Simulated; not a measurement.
Sn3Bi: how the energy converges with the cutoff

Sn3Bi, Fm-3m, a = 7.698 Å. The structure is a Materials Project entry; whether it is the stable form wasn't checked. The program: r2SCAN, PAW, cutoff varied, Γ-centred 10×10×10 mesh on 4 atoms, Gaussian smearing 0.10 eV; no spin polarisation. Single points at one geometry, the cutoff alone changed; ΔE is the energy at zero smearing over the run at 850 eV. The runs up to 460 eV lie under the cutoff recommended for these PAW datasets.

```tsv
cutoff (eV)	ΔE (meV/atom)
150	48570.16
200	6323.27
250	682.61
300	56.31
350	6.76
380	4.49
460	2.09
500	1.65
520	1.56
600	1.38
700	?
```

Q: Assume ΔE falls exponentially with the cutoff, fit y = ln ΔE against x, the cutoff in eV, to the other rows, and predict the missing value.

A: y = 10.791, 8.752, 6.526, 4.031, 1.911, 1.502, 0.737, 0.501, 0.445, 0.322. Means x = 371.0, y = 3.5518; Σ(Δx)² = 197490, ΣΔxΔy = -4714; the slope is their ratio. y = 12.41 − 0.02387 x, a factor of ten per 96 eV. At 700 eV this gives ΔE = 0.01 meV/atom. The run gave 1.04, a ratio of 0.01. 

Run times: 12 of the runs behind this (r2SCAN single point; inputs of 4 atoms) took 6.7 to 60 s of wall time each (median 22 s), on one thread of Arm Neoverse V1 or Intel Xeon at 2.5 GHz (Skylake/Cascade Lake). The hosts were shared with other jobs. The program was a development build.
